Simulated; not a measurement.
## Field gradients of Li₄P₅HO₁₅ from run to run

Cell of run 1: a computed structure from the Materials Project (it need not be an observed phase), taken as it stands.

```cif
data_Li4P5HO15
_symmetry_space_group_name_H-M 'P-1'
_symmetry_Int_Tables_number 2
_cell_length_a 6.7235
_cell_length_b 7.3479
_cell_length_c 11.5445
_cell_angle_alpha 72.699
_cell_angle_beta 83.295
_cell_angle_gamma 85.401
loop_
_atom_site_label
_atom_site_type_symbol
_atom_site_symmetry_multiplicity
_atom_site_Wyckoff_symbol
_atom_site_fract_x
_atom_site_fract_y
_atom_site_fract_z
Li1 Li 2 i 0.3134 0.3112 0.7363
Li2 Li 2 i 0.4249 0.3965 0.1761
Li3 Li 2 i 0.2791 0.2876 0.9881
Li4 Li 2 i 0.3852 0.3612 0.4449
H H 2 i 0.0421 0.2969 0.5769
P11 P 2 i 0.0725 0.6562 0.8302
P12 P 2 i 0.2006 0.7596 0.2272
P13 P 2 i 0.1440 0.7214 0.5630
P14 P 2 i 0.3904 0.9751 0.3593
P15 P 2 i 0.2909 0.8758 0.9518
O21 O 2 i 0.0054 0.2837 0.7066
O22 O 2 i 0.0564 0.3098 0.4826
O23 O 2 i 0.1378 0.3945 0.1201
O24 O 2 i 0.1682 0.8365 0.0858
O25 O 2 i 0.0746 0.7722 0.6854
O26 O 2 i 0.1196 0.8306 0.8786
O27 O 2 i 0.2184 0.9209 0.4757
O28 O 2 i 0.2711 0.9515 0.2505
O29 O 2 i 0.2400 0.5048 0.8439
O30 O 2 i 0.3045 0.5654 0.5716
O31 O 2 i 0.3662 0.6067 0.2544
O32 O 2 i 0.4210 0.1832 0.3331
O33 O 2 i 0.3204 0.0858 0.9038
O34 O 2 i 0.5374 0.2683 0.0469
O35 O 2 i 0.4362 0.1680 0.6162
```

One atom of each set is listed.

All runs are DFT with the program (plane waves and PAW, scalar-relativistic unless spin–orbit coupling is named, Γ-centred meshes, Fermi–Dirac smearing where given) in this cell.

Run 1: PBE, atoms as given; 420 eV, 4×3×2 k-points, smearing 0.02 eV.
Run 2: r2SCAN, atoms as given; 500 eV, 4×3×2 k-points, smearing 0.02 eV.
Run 3: PBE, atoms as given; 550 eV, 4×3×2 k-points, smearing 0.02 eV.

| run | P11 V_zz (η) | P12 V_zz (η) | P14 V_zz (η) | P15 V_zz (η) |
| --- | --- | --- | --- | --- |
| 1 | -7.90 (0.43) | -6.72 (0.52) | -8.22 (0.62) | -8.02 (0.39) |
| 2 | -8.26 (0.44) | -7.02 (0.52) | -8.61 (0.62) | -8.39 (0.39) |
| 3 | ? | ? | ? | ? |

V_zz in 10²¹ V/m²; 4 of the 25 sets of like atoms are followed.

Q: Estimate the row of run 3.

A: P11: -7.91 (0.43); P12: -6.72 (0.52); P14: -8.23 (0.62); P15: -8.03 (0.39). It lies nearest to run 1, from whose tensors on these sites it differs by 0.01 at most (largest principal value of the difference). Taken one at a time, the functional (r2SCAN with its higher cutoff) moves the tensors on these sites by up to 0.40 (largest principal value of the change, on P14), the cutoff by 0.01.

In runs 1, 2, 3 the atoms aren't at the calculated equilibrium (largest force 0.29, 0.82, 0.29 eV/Å). The cell isn't the equilibrium one in run 2 (calculated pressure -5 GPa), and the entry's cell may itself be off.

Cost: 3 timed runs behind this (inputs of 50 atoms) took 2.9 to 5 min of wall time each, on one thread of Arm Neoverse V2. Launch command: `dft run input.yaml --threads 1 --pin off --max-ram 3072MiB --backend cpu --events-out ev --progress --plain --runs-dir out`. The hosts were shared, so the times are rough. The program was a development build.
